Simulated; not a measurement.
HfB$_{2}$, in the lowest among the structures calculated here: P6/mmm (No. 191), hP3; a = b = 3.128 Å, c = 3.445 Å, α = β = 90.00°, γ = 120.00°; Hf 1a (0.000, 0.000, 0.000); B 2d (0.333, 0.667, 0.500). Level of theory: PBEsol (plane waves to 420 eV, PAW, scalar-relativistic). Element references, the lowest calculated here: Hf (P6₃/mmc), B (R-3m).

Total energies (eV/atom, σ → 0; comparable only within this code, potentials and settings):

```tsv
phase	E (eV/atom)
HfB2 (P6/mmm)	-5302.202
Hf (P6₃/mmc)	-15598.026
B (R-3m)	-152.668
```

Problem. What is the formation energy of this P6/mmm form of HfB2 from the elements?

Solution. E_f = -5302.202 − [1 × (-15598.026) + 2 × (-152.668)] / 3 = -1.08 eV/atom (-3.2 eV per formula unit).

Static energies, no anion corrections, no zero-point energy. Values are rounded to 0.01 eV/atom. Spin-orbit coupling is missing from these energies, which matters for elements this heavy. The compounds carry no spin polarisation.
